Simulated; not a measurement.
Relaxed PbI$_{2}$ (CdI2 type):

```yaml
crystal:
  lattice:
    - [4.43966, 0.00000, 0.00000]
    - [-2.21983, 3.84486, 0.00000]
    - [0.00000, 0.00000, 6.74199]
  atoms:
    - { symbol: Pb, position: [0.00000, 0.00000, 0.00000] }
    - { symbol: I, position: [0.33333, 0.66667, 0.28024] }
    - { symbol: I, position: [0.66667, 0.33333, 0.71976] }
```

Method: PBEsol-D3(BJ) (plane waves to 420 eV, PAW, scalar-relativistic). k mesh 7×7×4 (Γ-centred), Fermi-Dirac smearing 0.05 eV. PbI2 was relaxed with its symmetry unable to fall. Spin-orbit coupling is left out, though I and Pb are heavy. The PAW data are the program's earlier set.

One atom of the cell was then moved (with its periodic images), all else fixed, and the forces (eV/Å) came out as:

```csv
atom,Fx,Fy,Fz
Pb1,-0.408,-0.190,0.335
I2,-0.405,-0.035,-0.008
I3,0.813,0.224,-0.327
```

Task: Which atom was moved, and by which vector (Å)?

Result: I3, by (-0.38, 0.00, 0.00), 0.38 Å in all.

(For displaced atoms, the force is minus the slope of the energy, and its curvature is a force constant, which sets phonon frequencies.)
